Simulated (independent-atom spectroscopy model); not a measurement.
## NaMo₃Se₃: neutron scattering length density

Material: NaMo₃Se₃, density 5.893 g/cm³ (from a DFT-relaxed cell). Calculated from tabulated bound coherent scattering lengths (real part) and cross sections, with absorption scaled as 1/v; nuclear scattering only.

Wavelength 4.75 Å.

- Scattering length density: 3.09 × 10⁻⁶ Å⁻²
- Critical q: 0.0125 Å⁻¹
- Absorption coefficient: 0.737 cm⁻¹
- Incoherent coefficient: 0.0175 cm⁻¹
- N × coherent cross section (no crystal structure): 0.276 cm⁻¹
- 1/e length, absorption and incoherent: 13.2 mm
- X-ray scattering length density at Cu Kα (rₑNΣf₁, Henke): 43.2 × 10⁻⁶ Å⁻²
